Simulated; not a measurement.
The relaxed structure here is a generated cell of Cu: the first start was made by placing the elements on the sites of a structure type, and the end was not matched to a known phase here, so it may be hypothetical. Known forms of Cu include space group No. 225.

The end point of a relaxation of Cu. Method: r2SCAN (plane waves to 500 eV, PAW, scalar-relativistic).

```
CELL_PARAMETERS angstrom
      4.54745     0.00000     0.00000
      0.00000     4.54745     0.00000
      0.00000     0.00000     4.54745
ATOMIC_POSITIONS crystal
  Cu 0.25000 0.00000 0.50000
  Cu 0.75000 0.00000 0.50000
  Cu 0.00000 0.50000 0.25000
  Cu 0.00000 0.50000 0.75000
  Cu 0.50000 0.25000 0.00000
  Cu 0.50000 0.75000 0.00000
  Cu 0.00000 0.00000 0.00000
  Cu 0.50000 0.50000 0.50000
```

Find the space group and the Wyckoff positions (tolerance 0.01 Å).

Space group Pm-3n (No. 223); a = 4.547 Å, b = 4.547 Å, c = 4.547 Å, α = 90.00°, β = 90.00°, γ = 90.00°

| atom | site | symmetry | x | y | z |
|---|---|---|---|---|---|
| Cu | 6c | -4m.2 | 0.0000 | 0.5000 | 0.2500 |
| Cu | 2a | m-3. | 0.0000 | 0.0000 | 0.0000 |

Give the shortest distances between elements (the closest pairs, up to four, under 3.6 Å).

Cu–Cu 2.27 Å.

| Item | Value |
|---|---|
| Volume per atom | 11.75 Å³ |
| Band gap | no gap (metallic) |
| Density of states at the Fermi level | about 0.26 states/eV/atom (0.05 eV Fermi–Dirac broadening, 10×10×10 k-mesh) |

No spin polarisation in the result.

The run could not lose the symmetry of its start; a randomly shaken copy of 8 atoms returns to this structure.

All atoms sit on sites fixed by symmetry, so only the cell could relax.
